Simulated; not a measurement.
Each is relaxed and computed with PBEsol (plane waves, PAW). Which is the only one with a gap?
A) AlV2C, P6_3/mmc (Al on 2c, V on 4f, C on 2a)
B) V3Ge, Fm-3m (Ge on 4a, V on 4b, V on 8c)
C) VSi, CsCl type
D) V2O5, Pmmn (V on 4e, O on 2a, O on 4e, O on 4e)

D, V2O5, Pmmn (V on 4e, O on 2a, O on 4e, O on 4e). V2O5: gap 1.83 eV (indirect); V3Ge: metal; AlV2C: metal; VSi: metal. Spin orders computed, not proven ground states: V3Ge, Fm-3m (Ge on 4a, V on 4b, V on 8c) weakly ferrimagnetic (V on 4b opposite to V on 8c); VSi, CsCl type antiferromagnetic. Constructed cells (a structure type filled with these elements, in neither database checked): V3Ge, Fm-3m (Ge on 4a, V on 4b, V on 8c); VSi, CsCl type. Standing as an ambient phase not checked: V2O5, Pmmn (V on 4e, O on 2a, O on 4e, O on 4e). Unstable at this level: V3Ge, Fm-3m (Ge on 4a, V on 4b, V on 8c); VSi, CsCl type. All cells were relaxed under the symmetry of their starts (and spin orders); stability against distortions was not tested throughout. Cells of antiferromagnets are given as chemical subcells. Named crystals with no word on spin ran without spin polarisation. Scalar-relativistic: spin–orbit coupling is off unless named, which matters more the heavier the elements.

Potentials: the earlier of the program's two PAW sets. The files were generated under PBE; for other functionals the program regenerates the frozen cores, and for LDA and PBEsol the local potential too.
